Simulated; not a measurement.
Crystals of one structure type (rock salt) and one family of elements, relaxed and computed with PBEsol in a plane-wave PAW code.

| crystal | V (Å³/atom) | K_Hill (GPa) |
|---|---|---|
| BP | 9.86 | 171 |
| GaP | 16.46 | 99.7 |
| AlAs | 18.05 | 89.2 |
| GaAs | 18.65 | ? |
| GaSb | 23.10 | 64.8 |

Question: Fit a straight line to ln K against ln V and predict the withheld value.

Answer: Least squares on the 4 shown rows: ln K = -1.13 × ln V + (7.744), with a scatter of 2 %. For GaAs this gives 84.6. The run itself gave 81.9, slightly outside the scatter. With only four rows behind the line, so small a miss doesn't show that GaAs departs from the trend.

Typed or built starts, not in the databases checked: BP, rock salt; GaP, rock salt; GaAs, rock salt; GaSb, rock salt. Not the usual ambient phase: BP, rock salt; GaP, rock salt; AlAs, rock salt; GaAs, rock salt; GaSb, rock salt. All cells were relaxed under the symmetry of their starts (and spin orders); stability against distortions was not tested throughout. Spin–orbit coupling is left out wherever it is not named.

Potentials: the earlier of the program's two PAW sets. The files were generated under PBE; for other functionals the program regenerates the frozen cores, and for LDA and PBEsol the local potential too.
